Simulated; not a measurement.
NaNbGaP3O12 — Ga-69 NMR of the central transition

Cell: a Materials Project structure (computed, not necessarily an observed phase), atoms as given.

Space group R3c:H (No. 161); a = 8.6647, c = 22.5466 Å, γ = 120.00°.

```
site  Wyckoff  site symmetry       x       y       z
  Na       6a             3.  0.0000  0.0000  0.4964
  Nb       6a             3.  0.0000  0.0000  0.6450
  Ga       6a             3.  0.0000  0.0000  0.3521
   P      18b              1  0.9593  0.3419  0.5846
 O13      18b              1  0.2065  0.0333  0.3063
 O19      18b              1  0.7981  0.9698  0.6949
 O25      18b              1  0.0235  0.8344  0.4092
 O31      18b              1  0.9735  0.1680  0.5905
```

One atom of each set is listed; the run and its k-mesh use a cell of 36 atoms with edges of 9.03, 9.03, 9.03 Å.

Computed with an electronic-structure code: DFT, PBE, plane waves and PAW, scalar-relativistic, 420 eV cutoff, Γ-centred 3×3×3 k-points, Fermi–Dirac smearing 0.02 eV.

Ga-69 has I = 3/2 and Q = 171.0 mb (Pyykkö 2018); at 14.1 T its Larmor frequency is ν₀ = 144.5 MHz. Only the quadrupole interaction is simulated: positions count from each site's isotropic chemical shift, and J coupling is left out, as are shift anisotropy and dipolar coupling, which fast spinning averages.

(1) What does the Ga-69 spectrum (fast magic-angle spinning) show for each site?

## Answers

(1) 

```
site         first shell  C_Q (MHz)     η  P_Q (MHz)  δ_QIS (ppm)  breadth (kHz)
  Ga  6 O at 1.96–2.01 Å      0.992  0.00      0.992        -1.18          0.365
```

δ_QIS = −(ν_Q²/30ν₀²)[I(I+1) − 3/4](1 + η²/3) × 10⁶ ppm with ν_Q = 3|C_Q|/[2I(2I−1)]; it falls as 1/B₀² in ppm, and the breadth as 1/B₀ in kHz.

An axis of threefold or higher order runs through Ga, so V_zz lies along it and η is zero.

The largest force is 0.5 eV/Å, so the atoms aren't at the calculated equilibrium and relaxing them would move these values.

Time and hardware: a run of the calculation behind this (36 atoms in its input) took 64 s on one thread of Intel Xeon Platinum 8375C (Ice Lake), with a peak memory of 1.1 GiB. Command: `dft run input.yaml --threads 1 --pin off --max-ram 2560MiB --backend cpu --events-out ev --progress --plain --runs-dir out`. The host was shared, and the program was a development build.
